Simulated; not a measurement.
Input file for the program:

Input:
```yaml
crystal:
  lattice:
    - [4.8516005962, -2.764196874, 0.0]
    - [4.8516005962, 2.764196874, 0.0]
    - [0.0, 0.0, 4.9411751537]
  atoms:
    - { symbol: Al, position: [0.9927497927, 0.6716019232, 0.931269252] }
    - { symbol: Al, position: [0.0072502073, 0.3283980768, 0.431269252] }
    - { symbol: Al, position: [0.3283980768, 0.0072502073, 0.931269252] }
    - { symbol: Al, position: [0.6716019232, 0.9927497927, 0.431269252] }
    - { symbol: O, position: [0.7804440856, 0.2195559144, 0.491017499] }
    - { symbol: O, position: [0.2195559144, 0.7804440856, 0.991017499] }
    - { symbol: O, position: [0.8986363603, 0.6589853862, 0.5870869985] }
    - { symbol: O, position: [0.1013636397, 0.3410146138, 0.0870869985] }
    - { symbol: O, position: [0.3410146138, 0.1013636397, 0.5870869985] }
    - { symbol: O, position: [0.6589853862, 0.8986363603, 0.0870869985] }
kpoints:
  mp_grid: { grid: [6, 6, 6] }
basis: { xc_grid: 2 }
hamiltonian:
  xc: pbesol
  pseudopotentials: { kind: paw }
scf:
  occupations: { method: gaussian, width: 0.01 }
relax:
  f_tol: 0.002
  max_steps: 60
  cell: { stress_tol: 0.015 }
output: { eigenvalues: true }
```

Output (shortened):

```
Pseudopotential: Al, paw, valence charge 3
Pseudopotential: O, paw, valence charge 6
Functional definition: PBEsol
Crystal: 10 atoms, lattice volume = 132.530 Å³
Basis set: ecut = 420 eV, 2605 PW (Γ), exchange–correlation on 80×80×72 points (8 copies of the dense FFT grid, shifted against one another)
Bands: 34, of which v1, the nominal top of the filled ones, is band 24 counted from 1 (23 counted from 0)
Symmetry: 4 space group operations
Space group: Cmc21 (ITA 36), of the structure as read, at distance tolerance 5.1e-5 Å
k-points: 52 of 216 (time reversal used)
SCF iter   1: F=—  HF=-5477.548374 eV  |F-HF|=—  |Δ(HF+E_count)|=         —  Δρ=1.12e-2  dr2=1.35e-1  ethr=1.77e-3  ⟨swp⟩=6.9  Hψ=9143  notcnv=0  defer=10
preconditioner: auto → Resta (q_TF=auto, 2.303 Å⁻¹)
SCF iter   2: F=—  HF=-5477.509955 eV  |F-HF|=—  |Δ(HF+E_count)|=   3.84e-2  Δρ=1.95e-3  dr2=2.27e-3  ethr=2.81e-4  ⟨swp⟩=2.4  Hψ=3466  notcnv=0  defer=145
SCF iter   3: F=—  HF=-5477.510443 eV  |F-HF|=—  |Δ(HF+E_count)|=   4.89e-4  Δρ=8.02e-4  dr2=6.95e-4  ethr=4.74e-6  ⟨swp⟩=2.0  Hψ=2948  notcnv=0  defer=145
SCF iter   4: F=—  HF=-5477.511096 eV  |F-HF|=—  |Δ(HF+E_count)|=   6.52e-4  Δρ=5.20e-4  dr2=3.16e-4  ethr=1.45e-6  ⟨swp⟩=2.4  Hψ=2978  notcnv=0  defer=145
SCF iter   5: F=—  HF=-5477.511125 eV  |F-HF|=—  |Δ(HF+E_count)|=   2.97e-5  Δρ=7.52e-5  dr2=1.25e-5  ethr=6.58e-7  ⟨swp⟩=2.6  Hψ=2920  notcnv=0  defer=145
SCF iter   6: F=—  HF=-5477.511198 eV  |F-HF|=—  |Δ(HF+E_count)|=   7.30e-5  Δρ=2.78e-5  dr2=9.76e-7  ethr=2.61e-8  ⟨swp⟩=2.0  Hψ=2885  notcnv=0  defer=145
SCF iter   7: F=-5477.511199 eV  HF=-5477.511199 eV  |F-HF|=6.03e-8  |Δ(HF+E_count)|=   1.19e-6  Δρ=4.24e-6  dr2=3.40e-8  ethr=2.08e-10  ⟨swp⟩=11.3  Hψ=8967  notcnv=0
SCF 1 converged in 7 iterations: F = -5477.511199 eV  dr2 = 3.40e-8
relax step   1: F+E_penalty+E_count = -5477.51119943 eV  Δ(F+E_penalty+E_count) = +0.000e0 eV  max|allowed force component| = 1.544e-2 eV/Å  Δτ_max = 0.0000 Å  P = +0.006 GPa  Ω = 132.530 Å³  (7 SCF iters, dr2 threshold 1.00e-7 eV, accepted)
Crystal: 10 atoms, lattice volume = 132.543 Å³
Basis set: ecut = 420 eV, 2613 PW (Γ), exchange–correlation on 80×80×72 points (8 copies of the dense FFT grid, shifted against one another)
iter 1 solved again at ethr=1.45e-8 eV; its pass at ethr=3.10e-3 eV (dr2=6.94e-6 eV) is discarded
SCF iter   1: F=—  HF=-5477.511144 eV  |F-HF|=—  |Δ(HF+E_count)|=         —  Δρ=7.49e-5  dr2=7.41e-6  ethr=1.45e-8  ⟨swp⟩=2.5  Hψ=7025  notcnv=0
preconditioner: auto → Resta (q_TF=auto, 2.303 Å⁻¹)
SCF iter   2: F=—  HF=-5477.511183 eV  |F-HF|=—  |Δ(HF+E_count)|=   3.93e-5  Δρ=3.99e-5  dr2=2.14e-6  ethr=1.45e-8  ⟨swp⟩=2.0  Hψ=2706  notcnv=0
SCF iter   3: F=—  HF=-5477.511183 eV  |F-HF|=—  |Δ(HF+E_count)|=   6.21e-7  Δρ=7.54e-6  dr2=6.50e-8  ethr=4.46e-9  ⟨swp⟩=2.3  Hψ=2474  notcnv=0
SCF iter   4: F=-5477.511183 eV  HF=-5477.511183 eV  |F-HF|=6.21e-9  |Δ(HF+E_count)|=   2.28e-9  Δρ=3.63e-6  dr2=1.43e-8  ethr=3.10e-11  ⟨swp⟩=5.4  Hψ=6681  notcnv=0
SCF 2 converged in 4 iterations: F = -5477.511183 eV  dr2 = 1.43e-8
relax step   2: F+E_penalty+E_count = -5477.51118255 eV  Δ(F+E_penalty+E_count) = +1.687e-5 eV  max|allowed force component| = 8.214e-3 eV/Å  Δτ_max = 0.0009 Å  P = +0.004 GPa  Ω = 132.543 Å³  energy of the carried Pulay correction = -4.677e-5 eV  (4 SCF …
Crystal: 10 atoms, lattice volume = 132.582 Å³
iter 1 solved again at ethr=1.10e-7 eV; its pass at ethr=3.10e-3 eV (dr2=5.26e-5 eV) is discarded
SCF iter   1: F=—  HF=-5477.511056 eV  |F-HF|=—  |Δ(HF+E_count)|=         —  Δρ=1.95e-4  dr2=5.64e-5  ethr=1.10e-7  ⟨swp⟩=3.1  Hψ=7299  notcnv=0
preconditioner: auto → Resta (q_TF=auto, 2.303 Å⁻¹)
SCF iter   2: F=—  HF=-5477.511080 eV  |F-HF|=—  |Δ(HF+E_count)|=   2.36e-5  Δρ=1.04e-4  dr2=1.61e-5  ethr=1.10e-7  ⟨swp⟩=2.3  Hψ=2284  notcnv=0
SCF iter   3: F=—  HF=-5477.511075 eV  |F-HF|=—  |Δ(HF+E_count)|=   4.85e-6  Δρ=2.46e-5  dr2=6.56e-7  ethr=3.34e-8  ⟨swp⟩=2.1  Hψ=2358  notcnv=0
SCF iter   4: F=—  HF=-5477.511075 eV  |F-HF|=—  |Δ(HF+E_count)|=   6.11e-7  Δρ=9.22e-6  dr2=1.03e-7  ethr=1.37e-9  ⟨swp⟩=2.1  Hψ=2837  notcnv=0
SCF iter   5: F=—  HF=-5477.511075 eV  |F-HF|=—  |Δ(HF+E_count)|=   1.58e-8  Δρ=2.26e-6  dr2=9.77e-9  ethr=2.15e-10  ⟨swp⟩=2.4  Hψ=2796  notcnv=0
SCF iter   6: F=-5477.511076 eV  HF=-5477.511076 eV  |F-HF|=8.47e-10  |Δ(HF+E_count)|=   1.17e-8  Δρ=1.39e-6  dr2=2.13e-9  ethr=8.78e-12  ⟨swp⟩=5.3  Hψ=6470  notcnv=0
SCF 3 converged in 6 iterations: F = -5477.511076 eV  dr2 = 2.13e-9
relax step   3: F+E_penalty+E_count = -5477.51107551 eV  Δ(F+E_penalty+E_count) = +1.070e-4 eV  max|allowed force component| = 3.182e-3 eV/Å  Δτ_max = 0.0029 Å  P = -0.002 GPa  Ω = 132.582 Å³  energy of the carried Pulay correction = -1.864e-4 eV  (6 SCF …
Crystal: 10 atoms, lattice volume = 132.590 Å³
iter 1 solved again at ethr=1.37e-8 eV; its pass at ethr=3.10e-3 eV (dr2=6.59e-6 eV) is discarded
SCF iter   1: F=—  HF=-5477.511016 eV  |F-HF|=—  |Δ(HF+E_count)|=         —  Δρ=6.21e-5  dr2=7.20e-6  ethr=1.37e-8  ⟨swp⟩=2.5  Hψ=7076  notcnv=0
preconditioner: auto → Resta (q_TF=auto, 2.303 Å⁻¹)
SCF iter   2: F=—  HF=-5477.511052 eV  |F-HF|=—  |Δ(HF+E_count)|=   3.63e-5  Δρ=3.20e-5  dr2=2.00e-6  ethr=1.37e-8  ⟨swp⟩=2.3  Hψ=2216  notcnv=0
SCF iter   3: F=—  HF=-5477.511051 eV  |F-HF|=—  |Δ(HF+E_count)|=   1.01e-6  Δρ=1.37e-5  dr2=2.01e-7  ethr=4.17e-9  ⟨swp⟩=2.0  Hψ=2364  notcnv=0
SCF iter   4: F=—  HF=-5477.511051 eV  |F-HF|=—  |Δ(HF+E_count)|=   3.94e-8  Δρ=3.51e-6  dr2=1.65e-8  ethr=4.19e-10  ⟨swp⟩=2.0  Hψ=2808  notcnv=0
SCF iter   5: F=—  HF=-5477.511051 eV  |F-HF|=—  |Δ(HF+E_count)|=   3.96e-9  Δρ=8.46e-7  dr2=1.39e-9  ethr=3.44e-11  ⟨swp⟩=2.8  Hψ=2706  notcnv=0
SCF iter   6: F=-5477.511051 eV  HF=-5477.511051 eV  |F-HF|=4.64e-11  |Δ(HF+E_count)|=   1.65e-9  Δρ=5.66e-7  dr2=3.20e-10  ethr=1.32e-12  ⟨swp⟩=4.2  Hψ=5687  notcnv=0
SCF 4 converged in 6 iterations: F = -5477.511051 eV  dr2 = 3.20e-10
relax step   4: F+E_penalty+E_count = -5477.51105092 eV  Δ(F+E_penalty+E_count) = +2.459e-5 eV  max|allowed force component| = 6.101e-4 eV/Å  Δτ_max = 0.0011 Å  P = -0.003 GPa  Ω = 132.590 Å³  energy of the carried Pulay correction = -2.149e-4 eV  (6 SCF …
Crystal: 10 atoms, lattice volume = 132.590 Å³
iter 1 solved again at ethr=2.19e-7 eV; its pass at ethr=3.10e-3 eV (dr2=1.05e-4 eV) is discarded
SCF iter   1: F=—  HF=-5477.511244 eV  |F-HF|=—  |Δ(HF+E_count)|=         —  Δρ=1.83e-5  dr2=1.40e-8  ethr=2.19e-7  ⟨swp⟩=3.5  Hψ=14509  notcnv=0
preconditioner: auto → Resta (q_TF=auto, 2.303 Å⁻¹)
SCF iter   2: F=—  HF=-5477.511291 eV  |F-HF|=—  |Δ(HF+E_count)|=   4.64e-5  Δρ=9.23e-6  dr2=3.59e-9  ethr=2.92e-11  ⟨swp⟩=3.5  Hψ=4180  notcnv=0
SCF iter   3: F=—  HF=-5477.511293 eV  |F-HF|=—  |Δ(HF+E_count)|=   2.73e-6  Δρ=2.01e-6  dr2=1.80e-10  ethr=7.48e-12  ⟨swp⟩=2.0  Hψ=2459  notcnv=0
SCF iter   4: F=—  HF=-5477.511293 eV  |F-HF|=—  |Δ(HF+E_count)|=   1.35e-7  Δρ=1.71e-7  dr2=2.00e-11  ethr=1.00e-12  ⟨swp⟩=2.1  Hψ=2460  notcnv=0
SCF iter   5: F=-5477.511293 eV  HF=-5477.511293 eV  |F-HF|=1.18e-11  |Δ(HF+E_count)|=  1.82e-12  Δρ=8.26e-8  dr2=3.78e-12  ethr=1.00e-12  ⟨swp⟩=5.1  Hψ=6683  notcnv=0
SCF 5 converged in 5 iterations: F = -5477.511293 eV  dr2 = 3.78e-12
relax step   5: F+E_penalty+E_count = -5477.51129341 eV  Δ(F+E_penalty+E_count) = -2.425e-4 eV  max|allowed force component| = 5.986e-4 eV/Å  Δτ_max = 0.0000 Å  P = +0.000 GPa  Ω = 132.590 Å³  stress off target by 1.18e-2 GPa  SCF on the basis re-selected at …
basis re-selected at this cell: Δ(F+E_penalty+E_count) = -2.425e-4 eV, ΔP = +0.003 GPa vs the last step
the relaxation is at rest under the 4 symmetry operations that the run kept from its start: a minimum is not shown …
SCF converged after 5 iterations
Stability not checked: this state was not tested for a lower state beside it, because too few of the mixer's solves of this state at the end of the SCF gave a …
Free energy (F): -5477.511293 eV
Harris-Foulkes:  -5477.511293 eV  (|F-HF|=1.18e-11)
Internal energy: -5477.511293 eV  (E = F + TS)
E sigma→0 (E₀):  -5477.511293 eV
Fermi energy:    4.596370 eV
--- Per-component energies (eV) ---
  E_band       = -183.542105
  E_kinetic    = 1164.820051
  E_local      = -2956.648502  (includes V_loc(G=0)·N_el)
  E_nonlocal   = 330.621310
  E_hartree    = 1097.461163
  E_xc         = -598.817720
  E_vxc        = -682.619775  (∫ρ·V_xc dr)
  E_paw        = -2738.509425  (= ΣΔE_a)
  E_vpaw       = -234.652648  (= ΣTr[D̂ρ^β])
  E_aug_tail   = 0.015157  (compensation charges beyond the density's cutoff)
  E_ewald      = -1776.741611
  E_core_change = 0.288284  (= ΣΔE_core)
  E_smearing   =  0.000000  (= −TS)
  E_closure    =  0.000000  (closes the sum)
  Σ components = -5477.511293   (vs F -5477.511293, Δ=0.00e0)
  [band-id]    e_kinetic+e_local+e_nonlocal+2·e_hartree+e_vxc+e_vpaw+e_augmentation_tail = -183.542080   (vs E_band -183.542105, Δ=2.52e-5)
--- Forces (eV/Å), atoms counted from 1 ---
  atom   1  Al     0.00028753     0.00054958     0.00041960
  atom   2  Al    -0.00028753    -0.00054958     0.00041960
  atom   3  Al    -0.00028753     0.00054958     0.00041960
  atom   4  Al     0.00028753    -0.00054958     0.00041960
  atom   5  O      0.00000000     0.00022359    -0.00009810
  atom   6  O      0.00000000    -0.00022359    -0.00009810
  atom   7  O     -0.00028386     0.00059864    -0.00036757
  atom   8  O      0.00028386    -0.00059864    -0.00036757
  atom   9  O      0.00028386     0.00059864    -0.00036757
  atom  10  O     -0.00028386    -0.00059864    -0.00036757
  max |Σ_I F_I| component: 1.19e-5 eV/Å
--- Stress (GPa, compression-positive) ---
       -0.011780       0.000000       0.000000
        0.000000       0.010369       0.000000
        0.000000       0.000000       0.002433
  P = ⅓ Tr σ = 0.0003 GPa (0.003 kbar)
--- Band table (eV; the first three rows and the last of 52) ---
  k-point 0: bands = ["-15.9598", "-14.8294", "-14.7998", "-14.6886", "-13.1749", "-13.1425", "-3.5778", "-3.3282", "-3.3116", "-2.0098", "-1.6647", "-1.5019", "-0.5768", "-0.5562", "-0.4092", "0.0273", "0.8311", "0.8489", "1.0136", "1.1115", "1.6382", …
  k-point 1: bands = ["-15.8933", "-14.8926", "-14.8173", "-14.6951", "-13.1704", "-13.1409", "-3.4991", "-3.4745", "-3.3606", "-1.9088", "-1.4651", "-1.3864", "-0.6319", "-0.5076", "-0.4296", "-0.1824", "0.8461", "0.8560", "0.9404", "0.9844", "1.7491", …
  k-point 2: bands = ["-15.7052", "-15.1317", "-14.7859", "-14.7152", "-13.1594", "-13.1409", "-3.7655", "-3.7280", "-2.7607", "-1.6589", "-1.4171", "-1.0756", "-0.8127", "-0.7789", "-0.5735", "-0.2209", "0.8108", "0.8228", "0.8628", "0.9014", "1.9466", …
  k-point 51: bands = ["-15.3718", "-15.3718", "-14.7652", "-14.7652", "-13.2371", "-13.2371", "-3.4965", "-3.4965", "-2.2063", "-2.2063", "-1.0473", "-1.0473", "-0.7254", "-0.7254", "-0.4808", "-0.4808", "0.1882", "0.1882", "1.1826", "1.1826", "1.7640", …
--- Relaxed structure (4 steps of the walk, 4 accepted, 1 SCFs on fresh bases) ---
  F+E_penalty+E_count = -5477.51129341 eV   max|allowed force component| = 5.986e-4 eV/Å   (the final SCF, on the basis selected at the relaxed cell)
  cell:  # Å, volume = 132.5902 Å³
    - [4.853090498906001, -2.7648932894764044, 0.0]
    - [4.853090498906001, 2.7648932894764044, 0.0]
    - [0.0, 0.0, 4.9406582920582185]
  atoms:
    - { symbol: Al, position: [0.9926062168781961, 0.6717811307208609, 0.9312422609192396] }
    - { symbol: Al, position: [0.007393783121803804, 0.3282188692791389, 0.4312422609192396] }
    - { symbol: Al, position: [0.3282188692791389, 0.007393783121803804, 0.9312422609192396] }
    - { symbol: Al, position: [0.6717811307208609, 0.9926062168781961, 0.4312422609192396] }
    - { symbol: O, position: [0.7813274852899393, 0.21867251471006055, 0.4911599241738616] }
    - { symbol: O, position: [0.21867251471006055, 0.7813274852899393, 0.9911599241738616] }
    - { symbol: O, position: [0.8984606562780834, 0.6587864730078171, 0.5870427769938293] }
    - { symbol: O, position: [0.10153934372191661, 0.34121352699218277, 0.0870427769938294] }
    - { symbol: O, position: [0.34121352699218277, 0.10153934372191661, 0.5870427769938293] }
    - { symbol: O, position: [0.6587864730078171, 0.8984606562780834, 0.0870427769938294] }
```

Cost: around 50 core-seconds (rough) on shared cores.

Space group Cmc2_1. The workflow started from a Materials Project entry (that database holds measured and hypothetical structures alike); the Crystallography Open Database copy checked does not list it. It is not the phase usual at ambient conditions (space group No. 167). The PBEsol relaxation kept the symmetry of its start; its stability against distortions is not shown here.

Potentials: the later of the program's two PAW sets.

The program is a plane-wave DFT code.
